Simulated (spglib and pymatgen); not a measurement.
## LiAg: one structure

Here is the system:

```xyz
2
Lattice="3.1227 0.0000 0.0000 0.0000 3.1227 0.0000 0.0000 0.0000 3.1227" Properties=species:S:1:pos:R:3 pbc="T T T"
Li     1.5614     1.5614     1.5614
Ag     0.0000     0.0000     0.0000
```

Reduce this cell to its standard setting and name the space group.

Cubic, point group m-3m, Pearson symbol cP2, CsCl type structure; the primitive cell holds 2 atoms. Sites, in one of the equivalent choices of origin:

Space group Pm-3m (No. 221); a = 3.123 Å, b = 3.123 Å, c = 3.123 Å, α = 90.00°, β = 90.00°, γ = 90.00°

```csv
atom,site,symmetry,x,y,z
Li,1b,m-3m,0.5000,0.5000,0.5000
Ag,1a,m-3m,0.0000,0.0000,0.0000
```

The structure is the DFT-relaxed one (GGA, GGA+U or r2SCAN) of Materials Project entry mp-2426. (spglib and pymatgen; tolerance 0.01 Å.)
